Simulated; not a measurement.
An input:

Input:
```yaml
crystal:
  lattice:
    - [4.1051933109, 0.0, 0.0]
    - [0.0, 4.1051933109, 0.0]
    - [0.0, 0.0, 4.1051933109]
  atoms:
    - { symbol: Sc, position: [0.0, 0.0, 0.0] }
    - { symbol: Al, position: [0.5, 0.0, 0.5] }
    - { symbol: Al, position: [0.0, 0.5, 0.5] }
    - { symbol: Al, position: [0.5, 0.5, 0.0] }
kpoints:
  mp_grid: { grid: [10, 10, 10] }
  band_path:
    path:
      - [[0.0, 0.0, 0.0], [0.0, 0.5, 0.0], [0.5, 0.5, 0.0], [0.0, 0.0, 0.0], [0.5, 0.5, 0.5], [0.0, 0.5, 0.0]]  # Γ-X-M-Γ-R-X
      - [[0.5, 0.5, 0.5], [0.5, 0.5, 0.0]]  # R-M
    npoints: 18
basis: { xc_grid: 2 }
hamiltonian:
  xc: pbe
  pseudopotentials: { kind: paw }
scf:
  n_extra_bands: 8
  convergence: { dr2_threshold: 0.0000000001 }
  occupations: { method: gaussian, width: 0.1 }
checkpoint: { write: metal.run }
output:
  forces: true
  stress: true
  eigenvalues: true
  cutoff_correction: 700 eV
  dos:
    e_range: [-15.0, 12.0]
    de: 0.05
    nscf_kmesh: { grid: [15, 15, 15] }
    projected: { site_lists: { cell: [Al, Sc] } }
```

Task: How many symmetry operations and irreducible k-points will the run report?

Result: 48 operations, 56 of 1000 k-points.

Task: With a cutoff of 420 eV, how many plane waves at Γ?

Result: 1357.

It took about 9 core-seconds (a rough figure) on shared server cores.

Space group Pm-3m (Cu3Au type). Symmetry was held in the PBE relaxation; of distortions, only those at the zone centre were tested. The run is not spin-polarised.

Potentials: the later of the program's two PAW sets.

The program is a plane-wave DFT code.
